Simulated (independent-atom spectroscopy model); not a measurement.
Calculated thin-foil intensities (RBEB ionisation, xraylib yields and rates) for an ideal detector. Only a fixed set of main lines is modelled (Kα, Kβ; from Sc Lℓ, Lη, Lα, Lβ1-4,6,15, Lγ1-3; from Gd Mα and Mβ, which are rough), and Siegbahn partners within 80 eV are merged at their weighted mean. Lines under 0.5 % are left out. Conditions: 120 keV beam, spectrum up to 20 keV.

Problem. Which composition gives this spectrum?

| energy (keV) | relative intensity |
| --- | --- |
| 0.811 | 6.1 |
| 0.831 | 1.4 |
| 0.930 | 98.7 |
| 0.949 | 25.4 |
| 1.023 | 5.0 |
| 2.503 | 3.7 |
| 2.660 | 1.1 |
| 2.838 | 100.0 |
| 2.990 | 37.1 |
| 3.062 | 8.6 |
| 3.087 | 0.69 |
| 3.172 | 8.1 |
| 3.329 | 3.1 |
| 3.553 | 1.5 |
| 8.041 | 85.5 |
| 8.905 | 11.4 |

In this model the signal per atom, relative to the largest, is 0.987 for the peak at 0.930, 1.00 for the peak at 2.838.

A. CuPd
B. Cu₄Pd
C. Cu₃Pd₂
D. CuPd₃

Solution. A. Assignments: 0.811 Cu Lℓ, 0.831 Cu Lη, 0.930 Cu Lα1,2, 0.949 Cu Lβ1, 1.023 Cu Lβ3,4, 2.503 Pd Lℓ, 2.660 Pd Lη, 2.838 Pd Lα1,2, 2.990 Pd Lβ1, 3.062 Pd Lβ3,4, 3.087 Pd Lβ6, 3.172 Pd Lβ2,15, 3.329 Pd Lγ1, 3.553 Pd Lγ2,3, 8.041 Cu Kα1,2, 8.905 Cu Kβ1,3. Intensity over signal per atom gives Cu 98.7/0.987 ≈ 100, Pd 100.0/1.00 ≈ 100, in the ratio 1 : 1.
